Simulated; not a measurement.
AlBPd3:
```yaml
crystal:
  lattice:
    - [4.12263, 0.00000, 0.00000]
    - [0.00000, 4.12263, 0.00000]
    - [0.00000, 0.00000, 4.12263]
  atoms:
    - { symbol: Al, position: [0.00000, 0.00000, 0.00000] }
    - { symbol: Pd, position: [0.00000, 0.50000, 0.50000] }
    - { symbol: Pd, position: [0.50000, 0.00000, 0.50000] }
    - { symbol: Pd, position: [0.50000, 0.50000, 0.00000] }
    - { symbol: B, position: [0.50000, 0.50000, 0.50000] }
```

Relaxed with r²SCAN. Special points in fractions of this cell's reciprocal vectors: Γ (0.000, 0.000, 0.000); X (0.000, 0.500, 0.000); M (0.500, 0.500, 0.000); R (0.500, 0.500, 0.500).

Q: List the band energies nearest the Fermi level at these points for plane-wave PAW r²SCAN.

A: In eV from the Fermi level; about four levels below and three above (degenerate sets whole), none deeper than 8.9 eV; points with the same levels are listed once.

| k | below | above |
|---|---|---|
| Γ | -1.54 -1.54 -1.54 -1.50 | 3.06 3.06 3.06 |
| X | -2.94 -2.94 -2.35 -1.54 | 1.26 1.26 2.62 |
| M | -2.42 -1.65 -0.57 -0.57 | 3.09 5.54 5.77 |
| R | -2.00 -2.00 -2.00 -1.66 -1.66 -1.66 | 1.33 1.99 1.99 1.99 |

Space group Pm-3m (cubic perovskite). The start of the workflow was typed in or built on a structure type; neither database checked (COD, Materials Project) lists it. Whether it is the stable phase at ambient conditions was not checked. The r²SCAN relaxation kept the symmetry of its start; its stability against distortions is not shown here. No spin polarisation was allowed. Spin–orbit coupling is left out wherever it is not named.

Potentials: the earlier of the program's two PAW sets. The files were generated under PBE; for other functionals the program regenerates the frozen cores, and for LDA and PBEsol the local potential too.
